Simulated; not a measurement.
Given:

BaZrO₃:
```cif
data_Ba4O12Zr4
_chemical_formula_sum 'Ba4 Zr4 O12'
_space_group_name_H-M_alt 'I4/mcm'
_space_group_IT_number 140
_space_group_name_Hall '-I 4 2c'
_cell_length_a 5.94549
_cell_length_b 5.94549
_cell_length_c 8.41197
_cell_angle_alpha 90.000
_cell_angle_beta 90.000
_cell_angle_gamma 90.000
loop_
_atom_site_label
_atom_site_type_symbol
_atom_site_symmetry_multiplicity
_atom_site_Wyckoff_symbol
_atom_site_fract_x
_atom_site_fract_y
_atom_site_fract_z
_atom_site_occupancy
Ba1 Ba 4 b 0.00000 0.50000 0.25000 1
Zr1 Zr 4 c 0.00000 0.00000 0.00000 1
O1 O 4 a 0.00000 0.00000 0.25000 1
O2 O 8 h 0.24285 0.25715 0.00000 1
```
(The calculation used a cell of 10 atoms; values per cell refer to that cell.)

This is the r²SCAN-relaxed structure.

Question: All from plane-wave PAW r²SCAN, unless another level is named. Predict the Born charges (a third of the trace).

Answer: Ba +2.71, Zr +6.01, O -2.91 e.

Question: Give the static dielectric constant ε0 (ions relaxed, cell fixed).

Answer: 53.1 (xx = yy), 52.8 (zz).

Question: What about the Bader charges?

Answer: Ba +1.58, Zr +2.64, O -1.41 e.

Question: Next, the electronic dielectric constant ε∞ (DFPT)?

Answer: 4.48 (xx = yy), 4.49 (zz).

The cell lies within 0.15 Å of space group Pm-3m (cubic perovskite), so the lower symmetry may be a remainder of the relaxation. Symmetry was held in the r²SCAN relaxation. No spin polarisation was allowed. Spin–orbit coupling is left out wherever it is not named.

Potentials: the later of the program's two PAW sets.
